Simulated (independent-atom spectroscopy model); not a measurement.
## Angle-resolved photoemission from 1.5 nm SiO₂ on GaAs

Model calculation of the angle-resolved photoelectron peak ratio of a uniform film on a substrate, with effective attenuation lengths from TPP-2M inelastic mean free paths (nominal band gaps) corrected for elastic scattering by the single-scattering albedo, Dirac-Hartree-Slater cross sections, magic-angle geometry in the dipole approximation. Angles are from the surface normal. Film SiO₂ (2.01 g/cm³) on GaAs (5.32 g/cm³), photon energy 1486.7 eV, peaks O 1s (film) and Ga 2p3/2 (substrate).

Attenuation lengths: 2.66 nm for the film peak in the film, 1.22 nm for the substrate peak in the film and 0.826 nm in the substrate.

The ratio is R = R∞·[1 − exp(−d/(L_f cos θ))]/exp(−d/(L_s cos θ)), with L_f and L_s the first two lengths and R∞ = 0.8026 the ratio of the bulk signals, which holds the third.

```
emission angle (°)  film/substrate ratio
                 0                  1.18
                10                  1.21
                20                  1.33
                30                  1.58
                40                  2.07
                45                  2.50
                50                  3.16
                55                  4.26
```
